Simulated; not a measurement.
A run. Input:

Input:
```yaml
crystal:
  lattice:
    - [3.7126173228, 0.0, 0.0]
    - [-1.8563086614, 3.2152209161, 0.0]
    - [0.0, 0.0, 40.0]
  periodic: [true, true, false]
  atoms:
    - { symbol: Si, position: [0.6666666667, 0.3333333333, 0.4519553204] }
    - { symbol: Si, position: [0.0, 0.0, 0.4706557247] }
    - { symbol: Si, position: [0.0, 0.0, 0.5293442753] }
    - { symbol: Si, position: [0.3333333333, 0.6666666667, 0.5480446796] }
    - { symbol: F, position: [0.6666666667, 0.3333333333, 0.4118795492] }
    - { symbol: F, position: [0.3333333333, 0.6666666667, 0.5881204508] }
kpoints:
  mp_grid: { grid: [12, 12, 1] }
hamiltonian:
  xc: r2scan
  dispersion: d4
  pseudopotentials: { kind: paw }
scf:
  occupations: { method: gaussian, width: 0.005 }
relax:
  f_tol: 0.005
  max_steps: 150
output:
  eigenvalues: true
  stress: true
  write_potential: true
  volumetric_format: []
```

Output (shortened):

```
WARN output.stress: scf.convergence.dr2_threshold = 2.5e-8 eV (the default of a walk held to its f_tol) is looser than the 6e-10 eV advised for a printed …
Pseudopotential: Si, paw, valence charge 4
Pseudopotential: F, paw, valence charge 7
Functional definition: r2SCAN
Crystal: 6 atoms, lattice volume = 477.475 Å³
Basis set: ecut = 500 eV, 12121 PW (Γ), exchange–correlation on 120×120×1200 points (64 copies of the dense FFT grid, shifted against one another)
Bands: 21, of which v1, the nominal top of the filled ones, is band 15 counted from 1 (14 counted from 0)
Symmetry: 12 space group operations
Space group: P-3m1 (ITA 164), of the structure as read, at distance tolerance 7.8e-5 Å
k-points: 19 of 144
SCF 1 converged in 7 iterations: F = -4177.400931 eV  dr2 = 4.55e-8
relax step   1: F+E_penalty+E_count = -4177.40093115 eV  Δ(F+E_penalty+E_count) = +0.000e0 eV  max|allowed force component| = 6.425e-1 eV/Å  Δτ_max = 0.0000 Å  (7 SCF iters, dr2 threshold 6.25e-7 eV, accepted)
Crystal: 6 atoms, lattice volume = 477.475 Å³
SCF 2 converged in 5 iterations: F = -4177.440090 eV  dr2 = 1.83e-5
relax step   2: F+E_penalty+E_count = -4177.44009047 eV  Δ(F+E_penalty+E_count) = -3.916e-2 eV  max|allowed force component| = 1.017e-1 eV/Å  Δτ_max = 0.0691 Å  (5 SCF iters, dr2 threshold 2.58e-5 eV, accepted)
Crystal: 6 atoms, lattice volume = 477.475 Å³
SCF 3 converged in 6 iterations: F = -4177.441700 eV  dr2 = 2.19e-7
relax step   3: F+E_penalty+E_count = -4177.44170044 eV  Δ(F+E_penalty+E_count) = -1.610e-3 eV  max|allowed force component| = 6.185e-2 eV/Å  Δτ_max = 0.0127 Å  (6 SCF iters, dr2 threshold 6.46e-7 eV, accepted)
Crystal: 6 atoms, lattice volume = 477.475 Å³
SCF 4 converged in 5 iterations: F = -4177.441861 eV  dr2 = 5.65e-8
relax step   4: F+E_penalty+E_count = -4177.44186091 eV  Δ(F+E_penalty+E_count) = -1.605e-4 eV  max|allowed force component| = 2.608e-2 eV/Å  Δτ_max = 0.0023 Å  (5 SCF iters, dr2 threshold 2.39e-7 eV, accepted)
Crystal: 6 atoms, lattice volume = 477.475 Å³
SCF 5 converged in 4 iterations: F = -4177.441878 eV  dr2 = 1.28e-8
relax step   5: F+E_penalty+E_count = -4177.44187823 eV  Δ(F+E_penalty+E_count) = -1.731e-5 eV  max|allowed force component| = 1.201e-3 eV/Å  Δτ_max = 0.0004 Å  (4 SCF iters, dr2 threshold 1.21e-7 eV, accepted)
Crystal: 6 atoms, lattice volume = 477.475 Å³
SCF 6 converged in 2 iterations: F = -4177.441878 eV  dr2 = 3.46e-9
relax step   6: F+E_penalty+E_count = -4177.44187823 eV  Δ(F+E_penalty+E_count) = -1.030e-9 eV  max|allowed force component| = 1.217e-3 eV/Å  Δτ_max = 0.0000 Å  (2 SCF iters, accepted)
Crystal: 6 atoms, lattice volume = 477.475 Å³
SCF 7 converged in 2 iterations: F = -4177.441878 eV  dr2 = 1.17e-9
WARN: The output density's exchange-correlation potential varies sharply where the density is thin …
SCF converged after 2 iterations
Stability not checked: this state was not tested for a lower state beside it, because too few of the mixer's solves of this state at the end of the SCF gave a …
Free energy (F): -4177.441878 eV
Harris-Foulkes:  -4177.441878 eV  (|F-HF|=1.94e-9)
Internal energy: -4177.441878 eV  (E = F + TS)
E sigma→0 (E₀):  -4177.441878 eV
Fermi energy:    -5.828658 eV
--- Per-component energies (eV) ---
  E_band       = -453.113393
  E_kinetic    = 585.708761
  E_local      = -48246.941590  (includes V_loc(G=0)·N_el)
  E_nonlocal   = 246.168913
  E_hartree    = 23760.072179
  E_xc         = -366.242156
  E_vxc        = -435.174877  (∫ρ·V_xc dr)
  E_paw        = -2484.623025  (= ΣΔE_a)
  E_vpaw       = -149.289783  (= ΣTr[D̂ρ^β])
  E_aug_tail   = 0.002047  (compensation charges beyond the density's cutoff)
  E_vtau       = 26.269919  (kinetic-family band-sum trace: ∫τ·v_τ [+ j·A + Jᵃ·Aᵃ] dr)
  E_ewald      = 22329.174253
  E_disp       = -0.392746  (pairwise vdW)
  E_core_change = -0.368515  (= ΣΔE_core)
  E_smearing   =  0.000000  (= −TS)
  E_closure    =  0.000000  (closes the sum)
  Σ components = -4177.441878   (vs F -4177.441878, Δ=0.00e0)
--- Forces (eV/Å), atoms counted from 1 ---
  atom   1  Si     0.00000000     0.00000000    -0.00099766
  atom   2  Si     0.00000000     0.00000000    -0.00055040
  atom   3  Si     0.00000000     0.00000000     0.00055040
  atom   4  Si     0.00000000     0.00000000     0.00099766
  atom   5  F      0.00000000     0.00000000     0.00122109
  atom   6  F      0.00000000     0.00000000    -0.00122109
  max |Σ_I F_I| component: 2.31e-17 eV/Å
--- 2D stress c σ (N/m, compression-positive) ---
        6.794831       0.000000       0.000000
        0.000000       6.794831       0.000000
        0.000000       0.000000       0.000000
  P = ½ c Tr σ = 6.7948 N/m
--- Band table (eV; the first three rows and the last of 19) ---
  k-point 0: bands = ["-32.8722", "-32.8722", "-18.8990", "-17.6449", "-14.4503", "-13.7166", "-12.2609", "-12.2609", "-12.2600", "-12.2600", "-10.6551", "-7.0879", "-7.0879", "-6.3481", "-6.3481", "-5.3093", "-4.1066", "-2.6520", "-2.6520", "-2.5334", "-2.5334"]
  k-point 1: bands = ["-32.8701", "-32.8700", "-18.8110", "-17.5631", "-14.4398", "-13.7160", "-12.3154", "-12.2933", "-12.2721", "-12.2701", "-10.6036", "-7.7728", "-7.2954", "-6.9524", "-6.4888", "-5.1260", "-3.7197", "-2.7941", "-2.4788", "-2.4598", "-2.0462"]
  k-point 2: bands = ["-32.8642", "-32.8641", "-18.5493", "-17.3218", "-14.4176", "-13.7198", "-12.4551", "-12.3836", "-12.3024", "-12.2984", "-10.5344", "-8.9632", "-8.1409", "-7.7307", "-6.8390", "-4.8392", "-3.8368", "-2.9478", "-2.0865", "-1.7474", "-1.0418"]
  k-point 18: bands = ["-32.8359", "-32.8359", "-15.7610", "-15.3593", "-15.3593", "-14.0576", "-12.9375", "-12.9375", "-12.5548", "-12.5329", "-12.5329", "-11.8434", "-10.3195", "-10.3195", "-8.7436", "-3.8061", "-3.8061", "-1.8220", "-0.2299", "-0.2299", "0.8529"]
--- Relaxed structure (6 steps of the walk, 6 accepted, 0 SCFs on fresh bases) ---
  F+E_penalty+E_count = -4177.44187823 eV   max|allowed force component| = 1.217e-3 eV/Å
  cell:  # Å, volume = 477.4754 Å³
    - [3.71261732281445, 0.0, 0.0]
    - [-1.856308661407225, 3.2152209160874854, 0.0]
    - [0.0, 0.0, 40.0]
  atoms:
    - { symbol: Si, position: [0.6666666666666666, 0.3333333333333333, 0.4505522722738364] }
    - { symbol: Si, position: [1.6173657989094264e-19, 0.0, 0.47085854409357597] }
    - { symbol: Si, position: [-1.61736579890943e-19, 0.0, 0.529141455906424] }
    - { symbol: Si, position: [0.3333333333333333, 0.6666666666666666, 0.5494477277261638] }
    - { symbol: F, position: [0.6666666666666666, 0.3333333333333333, 0.41053517787853455] }
    - { symbol: F, position: [0.3333333333333333, 0.6666666666666666, 0.5894648221214654] }
```

Cost: very roughly 4 core-minutes on shared cores.

This run is a variant of the relaxed cell: strain -4 % along x, -4 % along y, atoms relaxed.

The layer was typed in or built on a layer type; whether it exists free-standing was not checked. The strained cell keeps its size and symmetry.

Potentials: the later of the program's two PAW sets.

The program is a plane-wave DFT code.
